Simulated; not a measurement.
Unnamed-code input:

Unnamed-code input:
```yaml
crystal:
  lattice:
    - [4.6988443141, 0.0, 0.0]
    - [0.0, 4.6988443141, 0.0]
    - [0.0, 0.0, 3.093714693]
  atoms:
    - { symbol: Mg, position: [0.5, 0.5, 0.5] }
    - { symbol: Mg, position: [0.0, 0.0, 0.0] }
    - { symbol: F, position: [0.6964185804, 0.6964185804, 0.0] }
    - { symbol: F, position: [0.3035814196, 0.3035814196, 0.0] }
    - { symbol: F, position: [0.8035814196, 0.1964185804, 0.5] }
    - { symbol: F, position: [0.1964185804, 0.8035814196, 0.5] }
kpoints:
  mp_grid: { grid: [6, 6, 9] }
basis: { xc_grid: 2 }
hamiltonian:
  xc: pbe
  pseudopotentials: { paw: { folder: ./paw }, kind: paw }
scf:
  occupations: { method: gaussian, width: 0.01 }
relax:
  f_tol: 0.01
  max_steps: 60
  cell: { stress_tol: 0.03 }
output: { eigenvalues: true }
```

Output (shortened):

```
Relaxation: its limit of steps is 60 (relax.max_steps)
Pseudopotentials: kind: paw
Pseudopotential: Mg, paw, valence charge 10
Pseudopotential: F, paw, valence charge 7
Functional definition: PBE
Crystal: 6 atoms, lattice volume = 68.307 Å³
Basis set: ecut = 420 eV, 1315 PW (Γ), exchange–correlation on 64×64×48 points (8 copies of the dense FFT grid, shifted against one another)
Bands: 30, of which v1, the nominal top of the filled ones, is band 24 counted from 1 (23 counted from 0)
Symmetry: 16 space group operations
Space group: P42/mnm (ITA 136), of the structure as read, at distance tolerance 4.1e-5 Å
k-points: 50 of 324
Initial density: superposition of atomic densities (chi_scale 0.1, normalization cell, long waves kept (reshape's long-wave potential 0.01 eV rms))
Initial wavefunctions: pseudopotential atomic-orbital guess
Eigensolver: davidson
Functional: x = pbe(κ = 0.804, μ = 0.2195149727645171), c = pbe(β = 0.06672455060314922)
SCF iter   1: F=—  HF=-7092.809942 eV  |F-HF|=—  |Δ(HF+E_count)|=         —  Δρ=1.09e-1  dr2=5.43e0  ethr=3.10e-3  ⟨swp⟩=6.1  Hψ=7223  notcnv=0
all-band conjugate gradients solve this SCF's bands
preconditioner: auto → Resta (q_TF=auto, 2.572 Å⁻¹)
SCF iter   2: F=—  HF=-7091.358650 eV  |F-HF|=—  |Δ(HF+E_count)|=    1.45e0  Δρ=4.72e-2  dr2=1.30e0  ethr=3.10e-3  ⟨swp⟩=3.0  Hψ=3385  notcnv=0  defer=98
SCF iter   3: F=—  HF=-7091.154404 eV  |F-HF|=—  |Δ(HF+E_count)|=   2.04e-1  Δρ=1.85e-2  dr2=2.18e-1  ethr=2.70e-3  ⟨swp⟩=2.8  Hψ=2760  notcnv=0  defer=98
SCF iter   4: F=—  HF=-7091.110461 eV  |F-HF|=—  |Δ(HF+E_count)|=   4.39e-2  Δρ=4.02e-3  dr2=1.33e-2  ethr=4.54e-4  ⟨swp⟩=2.9  Hψ=2317  notcnv=0  defer=98
SCF iter   5: F=—  HF=-7091.111929 eV  |F-HF|=—  |Δ(HF+E_count)|=   1.47e-3  Δρ=1.30e-3  dr2=7.90e-4  ethr=2.78e-5  ⟨swp⟩=2.6  Hψ=2471  notcnv=0  defer=92
SCF iter   6: F=—  HF=-7091.112882 eV  |F-HF|=—  |Δ(HF+E_count)|=   9.54e-4  Δρ=1.52e-4  dr2=1.13e-5  ethr=1.65e-6  ⟨swp⟩=2.6  Hψ=2361  notcnv=0  defer=92
SCF iter   7: F=—  HF=-7091.112930 eV  |F-HF|=—  |Δ(HF+E_count)|=   4.73e-5  Δρ=2.58e-5  dr2=3.10e-7  ethr=2.36e-8  ⟨swp⟩=2.0  Hψ=2484  notcnv=0  defer=92
SCF iter   8: F=-7091.112930 eV  HF=-7091.112930 eV  |F-HF|=1.97e-8  |Δ(HF+E_count)|=   4.95e-7  Δρ=4.44e-6  dr2=1.26e-8  ethr=2.08e-10  ⟨swp⟩=10.8  Hψ=7423  notcnv=0
SCF 1 converged in 8 iterations: F = -7091.112930 eV  dr2 = 1.26e-8
relax step   1: F+E_penalty+E_count = -7091.11293026 eV  Δ(F+E_penalty+E_count) = +0.000e0 eV  max|allowed force component| = 2.934e-5 eV/Å  Δτ_max = 0.0000 Å  P = +0.031 GPa  Ω = 68.307 Å³  (8 SCF iters, dr2 threshold 1.00e-7 eV, accepted)
density extrapolation: transplant  |δρ|_rms = 7.781e-2 e/Å³  SAD shift = 2.033e-4 e/Å³
Crystal: 6 atoms, lattice volume = 68.315 Å³
Initial density: handed on by an earlier stage of this run
Initial wavefunctions: those handed on with the density
iter 1 solved again at ethr=2.43e-10 eV; its pass at ethr=3.10e-3 eV (dr2=1.17e-7 eV) is discarded
SCF iter   1: F=—  HF=-7091.112892 eV  |F-HF|=—  |Δ(HF+E_count)|=         —  Δρ=1.39e-5  dr2=1.02e-7  ethr=2.43e-10  ⟨swp⟩=2.0  Hψ=6986  notcnv=0
preconditioner: auto → Resta (q_TF=auto, 2.572 Å⁻¹)
SCF iter   2: F=—  HF=-7091.112912 eV  |F-HF|=—  |Δ(HF+E_count)|=   1.96e-5  Δρ=7.25e-6  dr2=3.91e-8  ethr=2.12e-10  ⟨swp⟩=2.0  Hψ=2700  notcnv=0
SCF iter   3: F=—  HF=-7091.112912 eV  |F-HF|=—  |Δ(HF+E_count)|=   8.09e-9  Δρ=5.08e-6  dr2=1.09e-8  ethr=8.15e-11  ⟨swp⟩=2.0  Hψ=2432  notcnv=0
SCF iter   4: F=-7091.112912 eV  HF=-7091.112912 eV  |F-HF|=3.96e-10  |Δ(HF+E_count)|=   1.46e-9  Δρ=1.15e-6  dr2=3.48e-10  ethr=6.18e-12  ⟨swp⟩=3.0  Hψ=5215  notcnv=0
SCF 2 converged in 4 iterations: F = -7091.112912 eV  dr2 = 3.48e-10
relax step   2: F+E_penalty+E_count = -7091.11291212 eV  Δ(F+E_penalty+E_count) = +1.814e-5 eV  max|allowed force component| = 2.679e-4 eV/Å  Δτ_max = 0.0000 Å  P = +0.019 GPa  Ω = 68.315 Å³  energy of the carried Pulay correction = -1.960e-5 eV  (4 SCF iters, dr2 threshold 2.97e-9 eV, accepted)
Crystal: 6 atoms, lattice volume = 68.315 Å³
Initial wavefunctions: pseudopotential atomic-orbital guess (no wavefunctions were taken with the density)
iter 1 solved again at ethr=2.78e-8 eV; its pass at ethr=3.10e-3 eV (dr2=1.33e-5 eV) is discarded
SCF iter   1: F=—  HF=-7091.112929 eV  |F-HF|=—  |Δ(HF+E_count)|=         —  Δρ=5.13e-6  dr2=3.62e-9  ethr=2.78e-8  ⟨swp⟩=3.9  Hψ=11414  notcnv=0
preconditioner: auto → Resta (q_TF=auto, 2.572 Å⁻¹)
SCF iter   2: F=—  HF=-7091.112948 eV  |F-HF|=—  |Δ(HF+E_count)|=   1.93e-5  Δρ=1.66e-6  dr2=4.89e-10  ethr=7.53e-12  ⟨swp⟩=3.0  Hψ=3765  notcnv=0
SCF iter   3: F=—  HF=-7091.112948 eV  |F-HF|=—  |Δ(HF+E_count)|=  3.45e-10  Δρ=9.34e-7  dr2=1.76e-10  ethr=1.02e-12  ⟨swp⟩=2.9  Hψ=2964  notcnv=0
SCF iter   4: F=—  HF=-7091.112948 eV  |F-HF|=—  |Δ(HF+E_count)|=  3.27e-10  Δρ=3.15e-7  dr2=2.89e-11  ethr=1.00e-12  ⟨swp⟩=2.0  Hψ=2589  notcnv=0
SCF iter   5: F=-7091.112948 eV  HF=-7091.112948 eV  |F-HF|=4.55e-12  |Δ(HF+E_count)|=  1.64e-11  Δρ=7.17e-8  dr2=1.88e-12  ethr=1.00e-12  ⟨swp⟩=5.3  Hψ=6136  notcnv=0
SCF 3 converged in 5 iterations: F = -7091.112948 eV  dr2 = 1.88e-12
relax step   3: F+E_penalty+E_count = -7091.11294794 eV  Δ(F+E_penalty+E_count) = -3.583e-5 eV  max|allowed force component| = 2.652e-4 eV/Å  Δτ_max = 0.0000 Å  P = +0.020 GPa  Ω = 68.315 Å³  stress off target by 2.12e-2 GPa  SCF on the basis re-selected at this cell (its energy is not comparable with the rows above)  (5 SCF iters)
basis re-selected at this cell: Δ(F+E_penalty+E_count) = -3.583e-5 eV, ΔP = +0.001 GPa vs the last step
the relaxation is at rest under the 16 symmetry operations that the run kept from its start: a minimum is not shown …
SCF converged after 5 iterations
Stability not checked (too_few_readings)
Free energy (F): -7091.112948 eV
Harris-Foulkes:  -7091.112948 eV  (|F-HF|=4.55e-12)
Internal energy: -7091.112948 eV  (E = F + TS)
E sigma→0 (E₀):  -7091.112948 eV
Fermi energy:    5.379033 eV
--- Per-component energies (eV) ---
  E_band       = -841.311883
  E_kinetic    = 938.332046
  E_local      = -5595.961509  (includes V_loc(G=0)·N_el)
  E_nonlocal   = 738.177290
  E_hartree    = 1963.060891
  E_xc         = -364.246125
  E_vxc        = -467.495383  (∫ρ·V_xc dr)
  E_paw        = -1423.376982  (= ΣΔE_a)
  E_vpaw       = -380.489025  (= ΣTr[D̂ρ^β])
  E_aug_tail   = 0.002845  (compensation charges beyond the density's cutoff)
  E_ewald      = -3347.101403
  E_smearing   =  0.000000  (= −TS)
  E_closure    =  0.000000  (closes the sum)
  Σ components = -7091.112948   (vs F -7091.112948, Δ=0.00e0)
  [band-id]    e_kinetic+e_local+e_nonlocal+2·e_hartree+e_vxc+e_vpaw+e_augmentation_tail = -841.311954   (vs E_band -841.311883, Δ=-7.14e-5)
--- Forces (eV/Å), atoms counted from 1 ---
  atom   1  Mg     0.00000000     0.00000000     0.00000000
  atom   2  Mg     0.00000000     0.00000000     0.00000000
  atom   3  F     -0.00026523    -0.00026523     0.00000000
  atom   4  F      0.00026523     0.00026523     0.00000000
  atom   5  F      0.00026523    -0.00026523     0.00000000
  atom   6  F     -0.00026523     0.00026523     0.00000000
  max |Σ_I F_I| component: 2.17e-19 eV/Å
--- Stress (GPa, compression-positive) ---
        0.021229       0.000000       0.000000
        0.000000       0.021229       0.000000
        0.000000       0.000000       0.016842
  P = ⅓ Tr σ = 0.0198 GPa (0.198 kbar)
  The stress holds the Pulay correction. Without it, at fixed plane waves, as pw.x and ABINIT print it: P = -0.3339 GPa
  The stress includes an estimate of the error left by incomplete SCF convergence (largest component 0.0000 GPa).
--- Band table (eV; the first three rows and the last of 50) ---
  k-point 0: bands = ["-69.0517", "-69.0510", "-35.8277", "-35.8277", "-35.8033", "-35.8033", "-35.7982", "-35.7954", "-18.6080", "-17.8634", "-17.8634", "-17.8101", "-1.9245", "-0.3473", "-0.0149", "-0.0149", "0.1620", "0.1801", "0.8024", "0.8024", "1.2502", "1.6519", "1.6519", "1.9641", "8.7940", "13.9571", "13.9571", "15.4259", "16.1058", "17.2952"]
  k-point 1: bands = ["-69.0515", "-69.0508", "-35.8265", "-35.8265", "-35.8032", "-35.8032", "-35.8025", "-35.7999", "-18.5665", "-17.8569", "-17.8569", "-17.8143", "-1.8505", "-0.2693", "0.0227", "0.0227", "0.0491", "0.1386", "0.6969", "0.6969", "1.0264", "1.6143", "1.6143", "1.9094", "9.1570", "14.2293", "14.2293", "15.5794", "16.1338", "17.2369"]
  k-point 2: bands = ["-69.0509", "-69.0503", "-35.8236", "-35.8236", "-35.8132", "-35.8111", "-35.8030", "-35.8030", "-18.4521", "-17.8404", "-17.8404", "-17.8338", "-1.6433", "-0.2082", "-0.0454", "-0.0041", "0.1018", "0.1018", "0.4725", "0.4725", "0.5199", "1.5058", "1.5058", "1.7448", "10.0998", "14.9434", "14.9434", "15.7432", "16.2337", "17.0932"]
  k-point 49: bands = ["-69.0496", "-69.0496", "-35.8327", "-35.8327", "-35.8177", "-35.8177", "-35.8031", "-35.8031", "-18.0098", "-18.0098", "-17.8464", "-17.8464", "-1.5874", "-1.5874", "-0.8493", "-0.8493", "0.5535", "0.5535", "0.6258", "0.6258", "1.3936", "1.3936", "1.4950", "1.4950", "14.7229", "14.7229", "14.9183", "14.9183", "16.4257", "16.4257"]
  band table: 30 of 30 bands, residual norms ≤ 1.0e-3 eV
--- Relaxed structure (2 steps of the walk, 2 accepted, 1 SCFs on fresh bases) ---
  F+E_penalty+E_count = -7091.11294794 eV   max|allowed force component| = 2.652e-4 eV/Å   (the final SCF, on the basis selected at the relaxed cell)
to start a new deck from the relaxed geometry:
  cell:  # Å, volume = 68.3153 Å³
    - [4.699139886764592, 0.0, 0.0]
    - [0.0, 4.699139886764592, 0.0]
    - [0.0, 0.0, 3.093720399945155]
  atoms:
    - { symbol: Mg, position: [0.5, 0.5, 0.5] }
    - { symbol: Mg, position: [0.0, 0.0, 0.0] }
    - { symbol: F, position: [0.6964216256713627, 0.6964216256713627, 0.0] }
    - { symbol: F, position: [0.3035783743286375, 0.3035783743286375, 0.0] }
    - { symbol: F, position: [0.8035783743286374, 0.19642162567136254, 0.5] }
    - { symbol: F, position: [0.19642162567136254, 0.8035783743286374, 0.5] }
```

Cost: roughly 17 core-seconds on shared cores.

Space group P4_2/mnm (rutile). The cell was relaxed with PBE under the symmetry of its start.

Potentials: the earlier of the program's two PAW sets.

The unnamed code is a plane-wave DFT program.
